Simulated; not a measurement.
NbAg:
```cif
data_AgNb
_chemical_formula_sum 'Ag1 Nb1'
_space_group_name_H-M_alt 'P 1'
_space_group_IT_number 1
_cell_length_a 3.80511
_cell_length_b 3.80511
_cell_length_c 3.80511
_cell_angle_alpha 60.000
_cell_angle_beta 60.000
_cell_angle_gamma 60.000
loop_
_space_group_symop_operation_xyz
  'x, y, z'
loop_
_atom_site_label
_atom_site_type_symbol
_atom_site_fract_x
_atom_site_fract_y
_atom_site_fract_z
_atom_site_occupancy
Ag1 Ag 0.00000 0.00000 0.00000 1
Nb1 Nb 0.50000 0.50000 0.50000 1
```

Relaxed with PBEsol.

Problem. Which orbitals make up the states near the Fermi level in plane-wave PAW PBEsol?

Solution. Within 0.5 eV of the Fermi level: Nb 4d 82 %, Ag 4d 9 %. Projections are on Löwdin-orthogonalised atomic valence shells; empty p or d shells of many metals are not among them.

Problem. Tabulate the density of states.

Solution. States/eV per cell of 2 atoms, in 0.25 eV bins, energy from the Fermi level.

| E (eV) | total | Ag 4d | Nb 4d | Nb 5s |
|---|---|---|---|---|
| -6.95 | 0.00 | 0.00 | 0.00 | 0.00 |
| -6.70 | 0.07 | 0.00 | 0.00 | 0.04 |
| -6.45 | 0.18 | 0.03 | 0.01 | 0.08 |
| -6.20 | 1.44 | 0.97 | 0.24 | 0.12 |
| -5.95 | 4.75 | 3.71 | 0.66 | 0.20 |
| -5.70 | 10.64 | 9.15 | 0.92 | 0.32 |
| -5.45 | 8.33 | 7.46 | 0.51 | 0.16 |
| -5.20 | 7.67 | 7.03 | 0.30 | 0.13 |
| -4.95 | 5.83 | 5.54 | 0.11 | 0.08 |
| -4.70 | 2.48 | 2.28 | 0.03 | 0.09 |
| -4.45 | 0.35 | 0.11 | 0.03 | 0.11 |
| -4.20 | 0.41 | 0.11 | 0.04 | 0.12 |
| -3.95 | 0.52 | 0.12 | 0.08 | 0.14 |
| -3.70 | 1.01 | 0.13 | 0.39 | 0.18 |
| -3.45 | 1.10 | 0.11 | 0.50 | 0.17 |
| -3.20 | 1.10 | 0.09 | 0.53 | 0.15 |
| -2.95 | 1.23 | 0.10 | 0.63 | 0.12 |
| -2.70 | 0.82 | 0.07 | 0.40 | 0.07 |
| -2.45 | 0.07 | 0.01 | 0.03 | 0.01 |
| -2.20 | 0.28 | 0.02 | 0.15 | 0.03 |
| -1.95 | 0.72 | 0.05 | 0.44 | 0.09 |
| -1.70 | 1.12 | 0.06 | 0.74 | 0.15 |
| -1.45 | 1.34 | 0.06 | 0.95 | 0.18 |
| -1.20 | 1.35 | 0.06 | 0.93 | 0.19 |
| -0.95 | 1.14 | 0.06 | 0.77 | 0.11 |
| -0.70 | 1.88 | 0.08 | 1.39 | 0.05 |
| -0.45 | 3.88 | 0.29 | 3.12 | 0.02 |
| -0.20 | 3.41 | 0.29 | 2.82 | 0.02 |
| 0.05 | 2.80 | 0.29 | 2.31 | 0.02 |
| 0.30 | 2.30 | 0.27 | 1.91 | 0.01 |
| 0.55 | 1.68 | 0.15 | 1.44 | 0.01 |
| 0.80 | 1.38 | 0.12 | 1.20 | 0.01 |
| 1.05 | 2.72 | 0.19 | 2.45 | 0.01 |
| 1.30 | 3.84 | 0.10 | 3.61 | 0.02 |
| 1.55 | 2.71 | 0.06 | 2.50 | 0.03 |
| 1.80 | 2.56 | 0.10 | 2.10 | 0.17 |
| 2.05 | 2.03 | 0.12 | 1.48 | 0.17 |
| 2.30 | 1.51 | 0.11 | 0.99 | 0.11 |
| 2.55 | 0.96 | 0.07 | 0.56 | 0.07 |
| 2.80 | 0.47 | 0.01 | 0.16 | 0.14 |
| 3.05 | 1.02 | 0.02 | 0.29 | 0.44 |
| 3.30 | 0.91 | 0.02 | 0.21 | 0.32 |
| 3.55 | 0.74 | 0.01 | 0.14 | 0.22 |
| 3.80 | 0.67 | 0.01 | 0.11 | 0.18 |
| 4.05 | 0.62 | 0.01 | 0.08 | 0.15 |
| 4.30 | 0.53 | 0.01 | 0.06 | 0.12 |
| 4.55 | 0.48 | 0.01 | 0.05 | 0.10 |
| 4.80 | 0.48 | 0.01 | 0.05 | 0.10 |

Space group Fm-3m (rock salt). The start of the workflow was typed in or built on a structure type; neither database checked (COD, Materials Project) lists it. Its standing as an ambient phase is unchecked. Symmetry was held in the PBEsol relaxation. At this level the phase is mechanically unstable. The run is not spin-polarised. Its formation energy is positive at this level, so the cell may be metastable or incomplete. Spin–orbit coupling is left out wherever it is not named.

Potentials: the earlier of the program's two PAW sets. The files were generated under PBE; for other functionals the program regenerates the frozen cores, and for LDA and PBEsol the local potential too.
